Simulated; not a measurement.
Task: CoPtO$_{2}$ in space group R-3m (No. 166; Co on 3b, Pt on 3a, O on 6c) is relaxed with the unnamed program at the LDA level (PAW). What lattice parameters of the conventional cell result?

Result: a = 2.783 Å, c = 17.560 Å.

Task: Give the free coordinates with the occupied sites.

Result: In one choice of origin and axes:

| atom | site | symmetry | x | y | z |
|---|---|---|---|---|---|
| Co | 3b | -3m | 0.0000 | 0.0000 | 0.5000 |
| Pt | 3a | -3m | 0.0000 | 0.0000 | 0.0000 |
| O | 6c | 3m | 0.0000 | 0.0000 | 0.1123 |

Task: Is it a metal or does it have a gap at this level?

Result: No gap at this level.

The LDA relaxation kept the symmetry of its start; of distortions, only those at the zone centre were tested. No spin polarisation was allowed. No Hubbard U is applied. Without spin polarisation and U, an open-shell compound can come out a false metal. Scalar-relativistic: spin–orbit coupling is off unless named, which matters more the heavier the elements.

Potentials: the later of the program's two PAW sets.
